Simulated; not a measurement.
**Contact germanides: how much Ge do they eat?**

A metal film that reacts with Ge consumes substrate; on a shallow junction the depth consumed per thickness of contact matters as much as the driving force.

The yardstick is NiGe. 5 nm of metal is deposited and fully reacted. All products have no gap at this level.

**Data**

Where the numbers come from: volume per atom: PBEsol, relaxed cell; metal volume, Ge volume: PBEsol, the element in its room-temperature structure; ΔH_f: PBEsol, 0 K, against the elements in the same set-up, no fitted corrections.

The figures follow from the printed values by these rules: Ge consumed = metal thickness × y × V(Ge)/V(metal); product = metal thickness × (1 + y) × V/V(metal); ratio = consumed/product; volume change = product/(metal + consumed) − 1.

```
crystal                 Ge atoms per metal atom  V (Å³/atom)  V of the metal (Å³/atom)  V of Ge (Å³/atom)  ΔH_f (eV/atom)  Ge consumed (nm)  product thickness (nm)  consumed per nm of product  volume change (%)
----------------------  -----------------------  -----------  ------------------------  -----------------  --------------  ----------------  ----------------------  --------------------------  -----------------
HfGe2 (Cmcm, oS12)                        2.000        17.40                     21.61              22.86          −0.564             10.58                   12.08                        0.88                −22
NiGe (Pnma), reference                    1.000        13.10                     10.38              22.86          −0.371             11.01                   12.62                        0.87                −21
ZrGe2 (Cmcm, oS12)                        2.000        17.76                     22.46              22.86          −0.699             10.18                   11.86                        0.86                −22
MoGe2 (Pnma, oP12)                        2.000        15.47                     15.32              22.86          −0.249             14.92                   15.15                        0.98                −24
```

Whether these are the forms stable at ambient conditions was not checked: HfGe2 (Cmcm, oS12); ZrGe2 (Cmcm, oS12); MoGe2 (Pnma, oP12). All four germanides were run without spin polarisation. Spin–orbit coupling is left out unless named. No other phase of the formula is at hand at the same level beside ZrGe2 (Cmcm, oS12), HfGe2 (Cmcm, oS12). ΔH_f counts from the lowest computed solid of each element: Ge (Fd-3m), Hf (P6_3/mmc), Mo (Im-3m), Ni (Fm-3m, ferromagnetic), Zr (P6/mmm, which PBEsol puts slightly below the room-temperature form, P6_3/mmc).

**Worked example**

The steps for MoGe2 (Pnma, oP12):

1. Ge consumed: 5 × 2.000 × 22.86/15.32 = 14.92 nm
2. product thickness: 5 × (1 + 2.000) × 15.47/15.32 = 15.15 nm
3. Ge consumed per nm of product: 14.92/15.15 = 0.98
4. volume change: 100 × (15.15/(5 + 14.92) − 1) = −24 %

**Result**

In order of Ge consumed per nm of product, lowest first: ZrGe2 (Cmcm, oS12) (0.86 ± 0.027) ≈ NiGe (0.87 ± 0.028) ≈ HfGe2 (Cmcm, oS12) (0.88 ± 0.028), MoGe2 (Pnma, oP12) (0.98 ± 0.031). The ± follows from allowances picked for this note (volume per atom 1 %, metal volume 1 %, 3 % for the model), carried to first order and added in quadrature; ≈ joins neighbours closer than their two ± added in quadrature. 0 of the 3 others clearly beat the reference on this figure.

Pareto front for low Ge consumed per nm of product and low ΔH_f: ZrGe2 (Cmcm, oS12) (0.86, −0.699). The reference is off the front.

**Caveats**

Which phase forms first is kinetic; barrier heights, resistivities and agglomeration are not treated. Phases over 50 meV/atom above the lowest one at hand were not drawn (by r²SCAN where it compared them, else by the largest value; a layered or molecular lowest phase counts only with a dispersion term); other phases could lie lower still. The rows are a sample and no shortlist: familiar crystals first, some related and some not, whatever their agreement with measurement; tables with many equal figures were not kept. Limits of the draw: ΔH_f under −0.03 eV/atom; for ΔH_f, runs without a dispersion term and no Mn. As a rule kept out of such tables: 4f compounds, open-shell compounds run without a Hubbard term, cells found unstable in the tests at hand, cells close to a higher symmetry, and runs set to a pressure or over 12 % in volume from the crystal's fullest run.
